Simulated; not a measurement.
A starting guess for CdS:

```
CELL_PARAMETERS angstrom
      4.13559     0.00000     0.00000
     -2.06779     3.58152     0.00000
      0.00000     0.00000     6.77313
ATOMIC_POSITIONS crystal
  Cd 0.66667 0.33333 0.00000
  Cd 0.33333 0.66667 0.50000
  S  0.66667 0.33333 0.62520
  S  0.33333 0.66667 0.12520
```

What pressure and largest force component does DFT-PBEsol with PAW potentials find here?

-0.9 GPa and 0.01 eV/Å.

Cell and atoms are relaxed under the start's symmetry. What changes?

The volume shrinks by 1.6 % and the energy changes by -1 meV/atom; space group P6_3mc. Structure at the end of this first relaxation, on a coarse k-mesh:
```
CELL_PARAMETERS angstrom
      4.12075     0.00000     0.00000
     -2.06038     3.56868     0.00000
      0.00000     0.00000     6.71584
ATOMIC_POSITIONS crystal
  Cd 0.66667 0.33333 0.00053
  Cd 0.33333 0.66667 0.50053
  S  0.66667 0.33333 0.62467
  S  0.33333 0.66667 0.12467
```

The cell was relaxed with PBEsol under the symmetry of its start.

Potentials: the later of the program's two PAW sets.
